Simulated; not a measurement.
LiCl (rock salt, Fm-3m) at seven volumes, DFT-LDA with PAW potentials, scaled uniformly. One row is withheld.

```json
[
 {"V (Å³/atom)": "13.916", "P (GPa)": "4.73", "gap on the k-mesh (eV)": "6.57"},
 {"V (Å³/atom)": "14.374", "P (GPa)": "2.89", "gap on the k-mesh (eV)": "6.54"},
 {"V (Å³/atom)": "14.833", "P (GPa)": "1.32", "gap on the k-mesh (eV)": "6.51"},
 {"V (Å³/atom)": "15.292", "P (GPa)": "-0.01", "gap on the k-mesh (eV)": "6.49"},
 {"V (Å³/atom)": "15.751", "P (GPa)": "?", "gap on the k-mesh (eV)": "?"},
 {"V (Å³/atom)": "16.209", "P (GPa)": "-2.10", "gap on the k-mesh (eV)": "6.22"},
 {"V (Å³/atom)": "16.668", "P (GPa)": "-2.92", "gap on the k-mesh (eV)": "6.06"}
]
```

### Question
Fit the shown pressures and predict the withheld one.

### Answer
Third-order Birch–Murnaghan: P = (3/2)B₀(x^(7/2) − x^(5/2))[1 + (3/4)(B′ − 4)(x − 1)] with x = (V₀/V)^(2/3). Least squares on the six rows gives V₀ = 15.289 Å³/atom, B₀ = 40.86 GPa, B′ = 4.40. At V = 15.751, x = 0.9803 and P = -1.14 GPa. The run itself gave -1.14 GPa.

### Question
Do the same for the gap.

### Answer
A parabola in y = ln(V/V₀) gives E_g = 6.46 + (-2.9)y + (-20)y² eV; at y = 0.0298 that is 6.36 eV. The run gave 6.40 eV, so one smooth curve does not hold; the edges may move to other bands or points.

Symmetry was held in the LDA relaxation.

Potentials: the earlier of the program's two PAW sets. The files were generated under PBE; for other functionals the program regenerates the frozen cores, and for LDA and PBEsol the local potential too.
